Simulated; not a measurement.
Input:

B$_{6}$P:
```cif
data_B12P2
_chemical_formula_sum 'B12 P2'
_space_group_name_H-M_alt 'P 1'
_space_group_IT_number 1
_cell_length_a 5.22677
_cell_length_b 5.22677
_cell_length_c 5.22677
_cell_angle_alpha 69.646
_cell_angle_beta 69.646
_cell_angle_gamma 69.646
loop_
_space_group_symop_operation_xyz
  'x, y, z'
loop_
_atom_site_label
_atom_site_type_symbol
_atom_site_fract_x
_atom_site_fract_y
_atom_site_fract_z
_atom_site_occupancy
B1 B 0.18382 0.71754 0.18382 1
B2 B 0.81618 0.28246 0.81618 1
B3 B 0.18382 0.18382 0.71754 1
B4 B 0.81618 0.81618 0.28246 1
B5 B 0.71754 0.18382 0.18382 1
B6 B 0.28246 0.81618 0.81618 1
B7 B 0.01324 0.32623 0.01324 1
B8 B 0.98676 0.67377 0.98676 1
B9 B 0.01324 0.01324 0.32623 1
B10 B 0.98676 0.98676 0.67377 1
B11 B 0.32623 0.01324 0.01324 1
B12 B 0.67377 0.98676 0.98676 1
P1 P 0.40505 0.40505 0.40505 1
P2 P 0.59495 0.59495 0.59495 1
```

This is the PBEsol-relaxed structure.

Question: All from PBEsol in a plane-wave PAW code, unless another level is named. Estimate the electron effective mass.

Answer: 0.19, 0.55, 1.0 mₑ (principal values).

Question: Predict the formation energy from the elements (no fitted shifts).

Answer: -0.29 eV/atom.

Question: And the HSE06 gap on the PBEsol cell?

Answer: 3.25 eV.

Space group R-3m. The workflow started from a Materials Project entry (that database holds measured and hypothetical structures alike); the Crystallography Open Database copy checked does not list it. Its standing as an ambient phase is unchecked. The cell was relaxed with PBEsol under the symmetry of its start; whether a distortion lowers the energy is not shown. The references are the lowest solids computed at this level, not always the standard phases.

Potentials: the earlier of the program's two PAW sets. The files were generated under PBE; for other functionals the program regenerates the frozen cores, and for LDA and PBEsol the local potential too.
